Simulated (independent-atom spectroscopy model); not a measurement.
Ag₃O: calculated X-ray and electron spectroscopy data

Density 9.302 g/cm³ (from a cell in the Crystallography Open Database); formula mass 340 g/mol; mass fractions Ag 95.3 %, O 4.7 %.

**Electron mean free paths.** Calculated: TPP-2M for λ, Dirac partial waves of free atoms for elastic scattering, and the effective attenuation length L = λ(1 − 0.738 ω), ω being the single-scattering albedo. The TPP-2M gap parameter is set to 0, which shortens the paths if the solid is an insulator. Both formulas are extrapolated above 2 keV.

TPP-2M valence count per formula unit: 39; free-electron plasmon energy 29.8 eV.

```
energy (eV)  inelastic λ (nm)  elastic (nm)  transport (nm)  albedo  attenuation length (nm)
        100             0.433         0.251           0.619   0.412                    0.301
        300             0.682         0.473            1.23   0.357                    0.502
        500             0.941         0.612            1.81   0.342                    0.704
        700              1.19         0.721            2.50   0.322                    0.906
       1400              1.98          1.01            5.55   0.263                     1.60
       1740              2.35          1.13            7.30   0.243                     1.93
       3420              4.02          1.63            18.3   0.180                     3.48
       5000              5.48          2.03            31.4   0.149                     4.88
```

**Photoelectron survey.** Simulated survey. Each area is atoms × Dirac-Hartree-Slater cross section × dipole angular factor (unpolarised light) × TPP-2M mean free path, with flat transmission and tabulated elemental binding energies, so there are no chemical shifts. The TPP-2M gap parameter is set to 0, which shortens the paths if the solid is an insulator. Listed are full shells bound by more than 14 eV, with kinetic energy above 150 eV and area above 1 % of the strongest (a doublet is listed only if both partners pass the cuts on binding and kinetic energy, and then whole if its stronger partner passes 1 %); Auger lines and the 2s levels of N, O and F are left out, and shallow levels are bands in real solids.

Conditions: photon energy 1486.7 eV, 45° between source and analyser.

| binding energy (eV) | assignment | relative intensity |
| --- | --- | --- |
| 58.3 | Ag 4p3/2 | 14.5 |
| 63.7 | Ag 4p1/2 | 7.5 |
| 97.0 | Ag 4s | 6.4 |
| 368.3 | Ag 3d5/2 | 100.0 |
| 374.0 | Ag 3d3/2 | 68.6 |
| 532.0 | O 1s | 7.3 |
| 573.0 | Ag 3p3/2 | 63.2 |
| 603.8 | Ag 3p1/2 | 30.8 |
| 719.0 | Ag 3s | 19.3 |

**Electron-excited X-ray lines.** Calculated thin-foil intensities (RBEB ionisation, xraylib yields and rates) for an ideal detector. Only a fixed set of main lines is modelled (Kα, Kβ; from Sc Lℓ, Lη, Lα, Lβ1-4,6,15, Lγ1-3; from Gd Mα and Mβ, which are rough), and Siegbahn partners within 80 eV are merged at their weighted mean. Lines under 0.5 % are left out.

Conditions: 200 keV beam, spectrum up to 10 keV.

| energy (keV) | assignment | relative intensity |
| --- | --- | --- |
| 0.525 | O Kα1,2 | 16.7 |
| 2.634 | Ag Lℓ | 3.7 |
| 2.806 | Ag Lη | 1.1 |
| 2.984 | Ag Lα1,2 | 100.0 |
| 3.151 | Ag Lβ1 | 38.0 |
| 3.223 | Ag Lβ3,4 | 9.4 |
| 3.256 | Ag Lβ6 | 0.71 |
| 3.348 | Ag Lβ2,15 | 9.1 |
| 3.520 | Ag Lγ1 | 3.6 |
| 3.747 | Ag Lγ2,3 | 1.7 |

**X-ray optical constants.** With n = 1 − δ + iβ, δ and β are computed by summing Henke factors over the formula unit; they are rough near edges. The attenuation length counts photoabsorption alone, and no critical angle is given where β exceeds 0.3 δ.

```
hν (eV)          δ          β  attenuation length (μm)  critical angle (°)
  91.84  1.006e-01  7.073e-02                   0.0152                   –
    363  2.636e-03  1.309e-03                    0.208                   –
  524.9  2.123e-03  3.252e-03                   0.0578                   –
    623  2.335e-03  2.457e-03                   0.0645                   –
    709  2.172e-03  1.823e-03                   0.0764                   –
 1253.6  9.488e-04  3.054e-04                    0.258                   –
 1486.7  6.852e-04  1.743e-04                    0.381                2.12
 2984.3  1.571e-04  1.538e-05                     2.15                1.02
  11000  1.398e-05  7.002e-07                     12.8               0.303
22162.9  3.337e-06  5.010e-08                     88.9               0.148
```

The total electron density is 2.46 per Å³.
